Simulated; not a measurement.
Unnamed-code input:

Unnamed-code input:
```yaml
crystal:
  lattice:
    - [0.0, 2.8359813637, -2.5204100631]
    - [0.0, 2.8359813637, 2.5204100631]
    - [6.0368575698, 0.0, 0.0]
  atoms:
    - { symbol: Te, position: [0.9087695823, 0.0912304177, 0.0] }
    - { symbol: Te, position: [0.4087695823, 0.5912304177, 0.5] }
    - { symbol: O, position: [0.3429005462, 0.0067011285, 0.8443679453] }
    - { symbol: O, position: [0.9932988715, 0.6570994538, 0.1556320547] }
    - { symbol: O, position: [0.8429005462, 0.5067011285, 0.6556320547] }
    - { symbol: O, position: [0.4932988715, 0.1570994538, 0.3443679453] }
kpoints:
  mp_grid: { grid: [7, 7, 5] }
hamiltonian:
  xc: r2scan
  dispersion: d4
  pseudopotentials: { paw: { folder: ./paw }, kind: paw }
scf:
  occupations: { method: gaussian, width: 0.01 }
relax:
  f_tol: 0.002
  max_steps: 60
  cell: { stress_tol: 0.015 }
output: { eigenvalues: true }
```

Output (shortened):

```
Relaxation: its limit of steps is 60 (relax.max_steps)
Pseudopotentials: kind: paw
Pseudopotential: Te, paw, valence charge 16
Pseudopotential: O, paw, valence charge 6
Functional definition: r2SCAN
Crystal: 6 atoms, lattice volume = 86.301 Å³
Basis set: ecut = 500 eV, 2177 PW (Γ), exchange–correlation on 120×120×180 points (64 copies of the dense FFT grid, shifted against one another)
Bands: 34, of which v1, the nominal top of the filled ones, is band 28 counted from 1 (27 counted from 0)
Symmetry: 4 space group operations
Space group: Aea2 (ITA 41), of the structure as read, at distance tolerance 4.4e-5 Å
k-points: 48 of 245 (time reversal used)
PAW frozen core: Te, regenerated for the run's functional
PAW frozen core: O, regenerated for the run's functional
Initial density: superposition of atomic densities (chi_scale 0.1, normalization cell, long waves kept (reshape's long-wave potential 0.00 eV rms))
Initial wavefunctions: pseudopotential atomic-orbital guess
Eigensolver: davidson
Functional: x = r2scan, c = r2scan; τ floored in thin density (d = 2e-4 eV/Å³)
all-band conjugate gradients solve this SCF's bands
SCF 1 converged in 8 iterations: F = -16258.715391 eV  dr2 = 6.36e-9
relax step   1: F+E_penalty+E_count = -16258.71539099 eV  Δ(F+E_penalty+E_count) = +0.000e0 eV  max|allowed force component| = 7.865e-3 eV/Å  Δτ_max = 0.0000 Å  P = -0.001 GPa  Ω = 86.301 Å³  (8 SCF iters, dr2 threshold 1.00e-7 eV, accepted)
density extrapolation: transplant  |δρ|_rms = 5.181e-2 e/Å³  SAD shift = 1.850e-3 e/Å³
Crystal: 6 atoms, lattice volume = 86.269 Å³
Initial density: handed on by an earlier stage of this run
Initial wavefunctions: those handed on with the density
SCF 2 converged in 5 iterations: F = -16258.715422 eV  dr2 = 1.44e-9
relax step   2: F+E_penalty+E_count = -16258.71542217 eV  Δ(F+E_penalty+E_count) = -3.118e-5 eV  max|allowed force component| = 9.412e-3 eV/Å  Δτ_max = 0.0007 Å  P = +0.018 GPa  Ω = 86.269 Å³  energy of the carried Pulay correction = +1.909e-5 eV  (5 SCF …
density extrapolation: transplant  |δρ|_rms = 5.182e-2 e/Å³  SAD shift = 2.744e-3 e/Å³
Crystal: 6 atoms, lattice volume = 86.252 Å³
SCF 3 converged in 6 iterations: F = -16258.715444 eV  dr2 = 1.83e-10
relax step   3: F+E_penalty+E_count = -16258.71544394 eV  Δ(F+E_penalty+E_count) = -2.178e-5 eV  max|allowed force component| = 5.725e-3 eV/Å  Δτ_max = 0.0008 Å  P = +0.004 GPa  Ω = 86.252 Å³  energy of the carried Pulay correction = +2.918e-5 eV  (6 SCF …
density extrapolation: transplant  |δρ|_rms = 5.183e-2 e/Å³  SAD shift = 6.883e-3 e/Å³
Crystal: 6 atoms, lattice volume = 86.187 Å³
SCF 4 converged in 6 iterations: F = -16258.715504 eV  dr2 = 7.60e-10
relax step   4: F+E_penalty+E_count = -16258.71550376 eV  Δ(F+E_penalty+E_count) = -5.982e-5 eV  max|allowed force component| = 2.350e-3 eV/Å  Δτ_max = 0.0022 Å  P = +0.004 GPa  Ω = 86.187 Å³  energy of the carried Pulay correction = +6.842e-5 eV  (6 SCF …
density extrapolation: transplant  |δρ|_rms = 5.187e-2 e/Å³  SAD shift = 1.497e-2 e/Å³
Crystal: 6 atoms, lattice volume = 86.107 Å³
SCF 5 converged in 7 iterations: F = -16258.715418 eV  dr2 = 4.75e-10
relax step   5: F+E_penalty+E_count = -16258.71541775 eV  Δ(F+E_penalty+E_count) = +8.601e-5 eV  max|allowed force component| = 1.750e-2 eV/Å  Δτ_max = 0.0055 Å  P = +0.068 GPa  Ω = 86.107 Å³  energy of the carried Pulay correction = +1.160e-4 eV  (7 SCF …
density extrapolation: transplant  |δρ|_rms = 5.193e-2 e/Å³  SAD shift = 1.049e-2 e/Å³
Crystal: 6 atoms, lattice volume = 86.162 Å³
SCF 6 converged in 9 iterations: F = -16258.715529 eV  dr2 = 1.03e-12
relax step   6: F+E_penalty+E_count = -16258.71552902 eV  Δ(F+E_penalty+E_count) = -2.525e-5 eV  max|allowed force component| = 7.006e-4 eV/Å  Δτ_max = 0.0014 Å  P = +0.009 GPa  Ω = 86.162 Å³  energy of the carried Pulay correction = +8.325e-5 eV  (9 SCF iters, accepted)
density extrapolation: transplant  |δρ|_rms = 5.189e-2 e/Å³  SAD shift = 2.853e-3 e/Å³
Crystal: 6 atoms, lattice volume = 86.163 Å³
SCF 7 converged in 6 iterations: F = -16258.715530 eV  dr2 = 2.63e-10
relax step   7: F+E_penalty+E_count = -16258.71553024 eV  Δ(F+E_penalty+E_count) = -1.227e-6 eV  max|allowed force component| = 2.022e-3 eV/Å  Δτ_max = 0.0009 Å  P = -0.010 GPa  Ω = 86.163 Å³  energy of the carried Pulay correction = +8.257e-5 eV  (6 SCF …
density extrapolation: transplant  |δρ|_rms = 5.190e-2 e/Å³  SAD shift = 9.497e-4 e/Å³
Crystal: 6 atoms, lattice volume = 86.154 Å³
SCF 8 converged in 5 iterations: F = -16258.715536 eV  dr2 = 4.69e-10
relax step   8: F+E_penalty+E_count = -16258.71553619 eV  Δ(F+E_penalty+E_count) = -5.947e-6 eV  max|allowed force component| = 7.228e-4 eV/Å  Δτ_max = 0.0003 Å  P = +0.010 GPa  Ω = 86.154 Å³  energy of the carried Pulay correction = +8.811e-5 eV  (5 SCF …
Crystal: 6 atoms, lattice volume = 86.154 Å³
Initial wavefunctions: pseudopotential atomic-orbital guess (no wavefunctions were taken with the density)
SCF 9 converged in 6 iterations: F = -16258.715443 eV  dr2 = 6.91e-13
relax step   9: F+E_penalty+E_count = -16258.71544307 eV  Δ(F+E_penalty+E_count) = +9.312e-5 eV  max|allowed force component| = 7.578e-4 eV/Å  Δτ_max = 0.0000 Å  P = +0.010 GPa  Ω = 86.154 Å³  stress off target by 1.19e-2 GPa  SCF on the basis re-selected at …
SCF converged after 6 iterations
Stability not checked: this state was not tested for a lower state beside it, because too few of the mixer's solves of this state at the end of the SCF gave a …
Free energy (F): -16258.715443 eV
Harris-Foulkes:  -16258.715443 eV  (|F-HF|=1.82e-12)
Internal energy: -16258.715443 eV  (E = F + TS)
E sigma→0 (E₀):  -16258.715443 eV
Entropy (-TS):    0.000000 eV ( 0.000 meV/atom)
Fermi energy:    9.314871 eV
--- Per-component energies (eV) ---
  E_band       = -558.749493
  E_kinetic    = 1021.243272
  E_local      = -4240.918561  (includes V_loc(G=0)·N_el)
  E_nonlocal   = 328.643408
  E_hartree    = 1943.855924
  E_xc         = -513.146419
  E_vxc        = -631.148717  (∫ρ·V_xc dr)
  E_paw        = -10032.825136  (= ΣΔE_a)
  E_vpaw       = -964.459245  (= ΣTr[D̂ρ^β])
  E_aug_tail   = 0.001088  (compensation charges beyond the density's cutoff)
  E_vtau       = 40.177382  (kinetic-family band-sum trace: ∫τ·v_τ [+ j·A + Jᵃ·Aᵃ] dr)
  E_ewald      = -4765.395962
  E_disp       = -0.615038  (pairwise vdW)
  E_core_change = 0.441983  (= ΣΔE_core)
  E_smearing   =  0.000000  (= −TS)
  E_closure    =  0.000000  (closes the sum)
  Σ components = -16258.715443   (vs F -16258.715443, Δ=0.00e0)
--- Forces (eV/Å), atoms counted from 1 ---
  atom   1  Te     0.00000000     0.00000000     0.00075950
  atom   2  Te     0.00000000     0.00000000     0.00075950
  atom   3  O     -0.00066353     0.00071780    -0.00037715
  atom   4  O      0.00066353    -0.00071780    -0.00037715
  atom   5  O      0.00066353     0.00071780    -0.00037715
  atom   6  O     -0.00066353    -0.00071780    -0.00037715
  max |Σ_I F_I| component: 1.04e-5 eV/Å
--- Stress (GPa, compression-positive) ---
        0.007288       0.000000       0.000000
        0.000000       0.011855       0.000000
        0.000000       0.000000       0.011329
  P = ⅓ Tr σ = 0.0102 GPa (0.102 kbar)
  The stress holds the Pulay correction. Without it, at fixed plane waves, as pw.x and ABINIT print it: P = -0.0858 GPa
  The stress includes an estimate of the error left by incomplete SCF convergence (largest component 0.0000 GPa).
--- Band table (eV; the first three rows and the last of 48) ---
  k-point 0: bands = ["-30.1017", "-30.0997", "-30.0447", "-30.0429", "-29.9794", "-29.9755", "-29.9701", "-29.9595", "-29.8489", "-29.8482", "-12.1522", "-10.9034", "-10.2329", "-9.4095", "-1.2832", "1.3596", "2.3440", "2.9374", "3.4013", "4.0402", "4.5388", …
  k-point 1: bands = ["-30.1015", "-30.0999", "-30.0445", "-30.0430", "-29.9790", "-29.9758", "-29.9691", "-29.9606", "-29.8489", "-29.8483", "-12.0749", "-11.1342", "-10.0435", "-9.4471", "-1.0977", "0.9309", "2.6100", "2.8939", "3.2894", "3.9165", "4.6997", …
  k-point 2: bands = ["-30.1010", "-30.1004", "-30.0440", "-30.0435", "-29.9778", "-29.9766", "-29.9666", "-29.9633", "-29.8487", "-29.8485", "-11.8527", "-11.5170", "-9.7686", "-9.5644", "-0.5796", "0.1590", "2.8695", "2.8977", "3.2284", "3.5723", "5.1373", …
  k-point 47: bands = ["-30.1062", "-30.1042", "-30.0408", "-30.0394", "-29.9784", "-29.9752", "-29.9476", "-29.9468", "-29.8516", "-29.8510", "-10.7978", "-10.7888", "-10.1262", "-9.9404", "-2.8512", "-2.6990", "2.4942", "2.5881", "3.7158", "4.4402", …
  band table: 34 of 34 bands, residual norms ≤ 1.0e-3 eV
--- Relaxed structure (8 steps of the walk, 7 accepted, 1 SCFs on fresh bases) ---
  F+E_penalty+E_count = -16258.71544307 eV   max|allowed force component| = 7.578e-4 eV/Å   (the final SCF, on the basis selected at the relaxed cell)
to start a new deck from the relaxed geometry:
  cell:  # Å, volume = 86.1538 Å³
    - [0.0, 2.836957293551517, -2.511247896364419]
    - [0.0, 2.836957293551517, 2.511247896364419]
    - [6.046472510945443, 0.0, 0.0]
  atoms:
    - { symbol: Te, position: [0.9075851387641518, 0.09241486123584813, 0.0] }
    - { symbol: Te, position: [0.4075851387641518, 0.5924148612358482, 0.5] }
    - { symbol: O, position: [0.34296106513640634, 0.005577203900558242, 0.8446996364290212] }
    - { symbol: O, position: [0.9944227960994416, 0.6570389348635934, 0.15530036357097884] }
    - { symbol: O, position: [0.8429610651364063, 0.5055772039005582, 0.6553003635709789] }
    - { symbol: O, position: [0.49442279609944184, 0.15703893486359358, 0.3446996364290212] }
```

Cost: very roughly 5 core-minutes on shared cores.

The start of the workflow was typed in or built on a structure type; neither database checked (COD, Materials Project) lists it. COD files the formula under space group No. 19, 61, 92, 136. Whether it is the stable phase at ambient conditions was not checked. The cell was relaxed with r²SCAN+D4 under the symmetry of its start; its stability against distortions is not shown here. Spin–orbit coupling is left out wherever it is not named.

Potentials: the earlier of the program's two PAW sets. The files were generated under PBE; for other functionals the program regenerates the frozen cores, and for LDA and PBEsol the local potential too.

The unnamed code is a plane-wave DFT program.
